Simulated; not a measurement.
The relaxed structure here is a generated cell of InAs: the first start was made by a random draw of sites in a space group, and the end was not matched to a known phase here, so it may be hypothetical. Known forms of InAs include space group No. 216.

The end point of a relaxation of InAs. These are PBE (plane waves to 420 eV, PAW, scalar-relativistic) values and carry that method's errors.

```
CELL_PARAMETERS angstrom
     -3.60588     3.60588     3.60588
      3.60588    -3.60588     3.60588
      3.60588     3.60588    -3.60588
ATOMIC_POSITIONS crystal
  As 0.43224 0.43224 0.43224
  As 0.00000 0.00000 0.56776
  As 0.00000 0.56776 0.00000
  As 0.56776 0.00000 0.00000
  In 0.00000 0.50000 0.50000
  In 0.50000 0.00000 0.50000
  In 0.50000 0.50000 0.00000
  In 0.00000 0.00000 0.00000
```

Determine the symmetry and give the standard cell with its independent sites.

Space group I-43m (No. 217); a = b = c = 7.212 Å, α = β = γ = 90.00°

| atom | site | symmetry | x | y | z |
|---|---|---|---|---|---|
| As | 8c | .3m | 0.2161 | 0.2161 | 0.2161 |
| In | 6b | -42.m | 0.0000 | 0.0000 | 0.5000 |
| In | 2a | -43m | 0.0000 | 0.0000 | 0.0000 |

Give the shortest distances between elements (the closest pairs, up to four, under 3.6 Å).

As–In 2.70 Å.

```json
{
 "volume_per_atom": "23.44 Å³",
 "density": "6.72 g/cm³",
 "band_gap": "zero (metallic)",
 "Density of states at the Fermi level": "about 0.69 states/eV/atom (0.05 eV Fermi–Dirac broadening, 9×9×9 k-mesh)"
}
```

No spin polarisation in the result.

The run could not lose the symmetry of its start, so the end can be a saddle point.
